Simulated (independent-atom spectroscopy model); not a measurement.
# Rb₂Ni₃S₄: neutron scattering length density

Material: Rb₂Ni₃S₄, density 3.939 g/cm³ (from a DFT-relaxed cell). Calculated from tabulated bound coherent scattering lengths (real part) and cross sections, with absorption scaled as 1/v; nuclear scattering only.

Input settings:

```yaml
task: "neutron"
elements: ["Rb", "Ni", "S"]
counts: [2, 3, 4]
density: 3.939   # g/cm^3
wavelength: 6.0   # A
hydrogen: "none present"
```

Wavelength 6 Å.

| Property | Result |
| --- | --- |
| Scattering length density | 2.82 × 10⁻⁶ Å⁻² |
| Critical q | 0.0119 Å⁻¹ |
| Absorption coefficient | 0.272 cm⁻¹ |
| Incoherent coefficient | 0.0830 cm⁻¹ |
| N × coherent cross section (no crystal structure) | 0.283 cm⁻¹ |
| 1/e length, absorption and incoherent | 28.1 mm |
| X-ray scattering length density at Cu Kα (rₑNΣf₁, Henke) | 30.0 × 10⁻⁶ Å⁻² |
